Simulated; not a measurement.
GaN:
```
CELL_PARAMETERS angstrom
      0.00000     2.10455     2.10455
      2.10455     0.00000     2.10455
      2.10455     2.10455     0.00000
ATOMIC_POSITIONS crystal
  N  0.00000 0.00000 0.00000
  Ga 0.50000 0.50000 0.50000
```

Relaxed with HSE06. Special points in fractions of this cell's reciprocal vectors: Γ (0.000, 0.000, 0.000); X (0.500, 0.000, 0.500); U (0.625, 0.250, 0.625); K (0.375, 0.375, 0.750); L (0.500, 0.500, 0.500); W (0.500, 0.250, 0.750).

Q: List the band energies nearest the valence-band maximum at these points for DFT-HSE06 with PAW potentials.

A: In eV from the valence-band maximum; up to three levels below and the lowest one above, none deeper than 8.9 eV; … stands for higher levels left out; points with the same levels are listed once.

```tsv
k	below	above
Γ	-0.54 -0.54 -0.54	3.68 …
X	-7.82 -3.33 -3.33	1.94 …
U	-6.77 -6.16 -2.33	4.59 …
L	-0.22 -0.22	5.99 …
W	-5.88 -5.88 -4.83	6.71 …
```

Space group Fm-3m (rock salt). This is a known high-pressure phase of the composition, computed here at zero pressure and temperature. The HSE06 relaxation kept the symmetry of its start; whether a distortion lowers the energy is not shown. The hybrid was solved on a coarse mesh, the path and, where they were found, the r²SCAN edge points; its band edges are the extreme levels among these. Spin–orbit coupling is left out wherever it is not named.

Potentials: the later of the program's two PAW sets.
